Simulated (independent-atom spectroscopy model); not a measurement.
Ba₄LaTiNb₃O₁₅: photoelectron survey

Material: Ba₄LaTiNb₃O₁₅, density 6.015 g/cm³ (from a DFT-relaxed cell). Peak areas are calculated for a homogeneous solid (computed cross sections, dipole angular factors, TPP-2M paths, tabulated binding energies of the elements, no chemical shifts). The TPP-2M gap parameter is set to 0, which shortens the paths if the solid is an insulator. At this photon energy non-dipole terms are ignored and TPP-2M is extrapolated. Listed are full shells bound by more than 14 eV, with kinetic energy above 150 eV and area above 1 % of the strongest (a doublet is listed only if both partners pass the cuts on binding and kinetic energy, and then whole if its stronger partner passes 1 %); Auger lines and the 2s levels of N, O and F are left out, and shallow levels are bands in real solids.

Input settings:

```yaml
task: "xps"
elements: ["Ba", "La", "Ti", "Nb", "O"]
counts: [4, 1, 1, 3, 15]
density: 6.015   # g/cm^3
photon_energy: 5414.7   # eV
source_analyser_angle: 45   # deg
valence_electrons: 126
tpp_gap_parameter: 0.0   # eV
```

Conditions: photon energy 5414.7 eV, 45° between source and analyser.

| binding energy (eV) | assignment | relative intensity |
| --- | --- | --- |
| 14.8 | Ba 5p3/2 | 2.9 |
| 17.0 | Ba 5p1/2 | 1.7 |
| 30.3 | Ba 5s | 2.0 |
| 30.8 | Nb 4p3/2 | 3.0 |
| 32.6 | Nb 4p1/2 | 1.7 |
| 56.4 | Nb 4s | 2.6 |
| 89.9 | Ba 4d5/2 | 9.9 |
| 92.6 | Ba 4d3/2 | 7.1 |
| 102.5 | La 4d5/2 | 2.8 |
| 105.3 | La 4d3/2 | 2.0 |
| 178.6 | Ba 4p3/2 | 19.9 |
| 192.0 | Ba 4p1/2 | 11.2 |
| 196.0 | La 4p3/2 | 5.4 |
| 202.3 | Nb 3d5/2 | 5.1 |
| 205.0 | Nb 3d3/2 | 3.6 |
| 205.8 | La 4p1/2 | 3.0 |
| 253.5 | Ba 4s | 11.0 |
| 274.7 | La 4s | 2.9 |
| 360.6 | Nb 3p3/2 | 21.1 |
| 376.1 | Nb 3p1/2 | 11.6 |
| 453.8 | Ti 2p3/2 | 2.6 |
| 460.2 | Ti 2p1/2 | 1.4 |
| 466.6 | Nb 3s | 14.7 |
| 532.0 | O 1s | 25.2 |
| 560.9 | Ti 2s | 4.8 |
| 780.5 | Ba 3d5/2 | 50.8 |
| 795.7 | Ba 3d3/2 | 36.2 |
| 836.0 | La 3d5/2 | 14.0 |
| 853.0 | La 3d3/2 | 10.0 |
| 1063.0 | Ba 3p3/2 | 84.2 |
| 1128.0 | La 3p3/2 | 22.1 |
| 1137.0 | Ba 3p1/2 | 46.5 |
| 1209.0 | La 3p1/2 | 12.2 |
| 1293.0 | Ba 3s | 39.1 |
| 1362.0 | La 3s | 10.0 |
| 2371.0 | Nb 2p3/2 | 100.0 |
| 2465.0 | Nb 2p1/2 | 54.2 |
| 2698.0 | Nb 2s | 48.6 |
| 4966.0 | Ti 1s | 11.4 |

Problem. How do the shares of the listed intensity compare with the atomic fractions?

Solution. Ba: 44.9 % of the intensity, 16.7 % of the atoms; Nb: 37.1 % of the intensity, 12.5 % of the atoms; La: 11.7 % of the intensity, 4.2 % of the atoms; O: 3.5 % of the intensity, 62.5 % of the atoms; Ti: 2.8 % of the intensity, 4.2 % of the atoms. Subshell cross sections and mean free paths differ from peak to peak.
